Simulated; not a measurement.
Given:

Ti₂N:
```yaml
crystal:
  lattice:
    - [4.86142, 0.00000, 0.00000]
    - [0.00000, 4.86142, 0.00000]
    - [0.00000, 0.00000, 2.97954]
  atoms:
    - { symbol: Ti, position: [0.79713, 0.20287, 0.50000] }
    - { symbol: Ti, position: [0.20287, 0.79713, 0.50000] }
    - { symbol: Ti, position: [0.29713, 0.29713, 0.00000] }
    - { symbol: Ti, position: [0.70287, 0.70287, 0.00000] }
    - { symbol: N, position: [0.50000, 0.50000, 0.50000] }
    - { symbol: N, position: [0.00000, 0.00000, 0.00000] }
```

This is the LDA-relaxed structure.

Q: All from plane-wave PAW LDA, unless another level is named. Predict the bulk modulus (Birch–Murnaghan fit).

A: 232 GPa.

Q: What about the highest zone-centre frequency?

A: 674 cm⁻¹.

Space group P4_2/mnm (anti-rutile). The first step of the workflow began from a Materials Project structure, measured or hypothetical; the Crystallography Open Database files this formula in space group No. 136, but the cells were not matched. Whether it is the stable phase at ambient conditions was not checked. The cell was relaxed with LDA under the symmetry of its start; of distortions, only those at the zone centre were tested. The run is not spin-polarised. As this level gives no gap, phonon frequencies hold no LO–TO term and depend on the k-mesh and smearing (Fermi–Dirac, 0.1 eV here).

Potentials: the later of the program's two PAW sets.
